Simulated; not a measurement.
PtC:
```
PtC
1.0
    0.00000     2.34805     2.34805
    2.34805     0.00000     2.34805
    2.34805     2.34805     0.00000
Pt C
1 1
Direct
  0.00000   0.00000   0.00000
  0.25000   0.25000   0.25000
```

Relaxed with r²SCAN. Special points in fractions of this cell's reciprocal vectors: Γ (0.000, 0.000, 0.000); X (0.500, 0.000, 0.500); U (0.625, 0.250, 0.625); K (0.375, 0.375, 0.750); L (0.500, 0.500, 0.500); W (0.500, 0.250, 0.750).

### Question
List the band energies nearest the Fermi level at these points for r²SCAN in a plane-wave PAW code.

### Answer
In eV from the Fermi level; about four levels below and three above (degenerate sets whole), none deeper than 8.9 eV; … stands for higher levels left out; points with the same levels are listed once.

```csv
k,below,above
Γ,-7.76 -7.76 -7.76 -4.23 -4.23,3.08 …
X,-3.39 -1.91 -0.59 -0.59,…
U,-4.89 -3.87 -1.92 -0.25,0.83 …
L,-6.80 -3.72 -3.72 -2.64,…
W,-4.08 -3.04 -2.78 -0.92,…
```

Space group F-43m (zinc blende). The start of the workflow was typed in or built on a structure type; neither database checked (COD, Materials Project) lists it. Whether it is the stable phase at ambient conditions was not checked. Symmetry was held in the r²SCAN relaxation; its stability against distortions is not shown here. No spin polarisation was allowed. Its formation energy is positive at this level, so the cell may be metastable or incomplete. Spin–orbit coupling is left out wherever it is not named.

Potentials: the earlier of the program's two PAW sets.
